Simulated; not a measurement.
Rigid (110) slab of Mo, space group Im-3m (No. 229):

```
CELL_PARAMETERS angstrom
2.71006 0.00000 0.00000
-0.90335 2.55507 0.00000
0.00000 0.00000 23.63826
ATOMIC_POSITIONS crystal
Mo 0.50000 0.50000 0.35959
Mo 0.00000 0.00000 0.45320
Mo 0.50000 0.50000 0.54683
Mo 0.00000 0.00000 0.63635
```

These are results of DFT PBEsol, scalar-relativistic, plane waves, PAW, not measurements. Settings: cutoff 420 eV, Γ-centred mesh 11×11×1 on the computed 5-atom cell, Gaussian smearing of 0.10 eV; no spin polarisation. The cell repeats along c with a dipole correction in the vacuum.

An adatom of N is held over the places (i/4, j/4) of the 1×1 surface cell, counted from the highest atom (Mo), and only its height relaxes; one adatom per 6.9 Å². 

Heights over the highest slab atom in Å:

```csv
i,j=0,j=1,j=2,j=3
0,1.66,1.56,1.26,1.56
1,1.56,1.52,1.18,1.34
2,1.26,1.18,1.05,1.18
3,1.56,1.34,1.18,1.52
```

Problem. Among these places, where is the adatom most and least stable, and how far apart in energy?

Solution. Lowest at (i, j) = (2, 2); highest at (0, 0), 1.77 eV above. All energies in eV:

```
i j=0   j=1   j=2   j=3
0  1.77  1.24  0.38  1.24
1  1.24  1.29  0.16  0.54
2  0.38  0.16  0.00  0.16
3  1.24  0.54  0.16  1.29
```

Spin polarisation was left out, and a magnetic state may lie lower.

Wall-clock times, where recorded: PBEsol cell relaxation, 3 s on 2 threads; PBEsol relaxation (8 runs, 4 to 5 atoms), 2 to 13 min each on one thread. They ran on various Intel Xeon processors. This isn't a like-for-like benchmark. The hosts were shared, so the times are rough. The program was a development build.
